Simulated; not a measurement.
Values for one crystal, relaxed and computed with PBE in a plane-wave PAW code; other levels are named.

- Volume per atom = 14.17 Å³
- Electronic character = metallic (no gap)
- Bulk modulus (Birch–Murnaghan fit) = 140 GPa
- Formation energy from the elements (no fitted shifts) = -0.56 eV/atom
- Density of states at the Fermi level = 0.39 states/eV per atom (mean over ±0.08 eV)
- Pressure derivative B′ = 4.4

Question: Which compound is it?
A) VO2, rutile
B) TiSi2, Fddd (Ti on 8b, Si on 16f)
C) CdTe, rock salt
D) NbAs, I4_1md (Nb on 4a, As on 4a)

Answer: B, TiSi2, Fddd (Ti on 8b, Si on 16f)

The cell was relaxed with PBE under the symmetry of its start. The run is not spin-polarised. The references are the lowest solids computed at this level, not always the standard phases.

Potentials: the earlier of the program's two PAW sets.
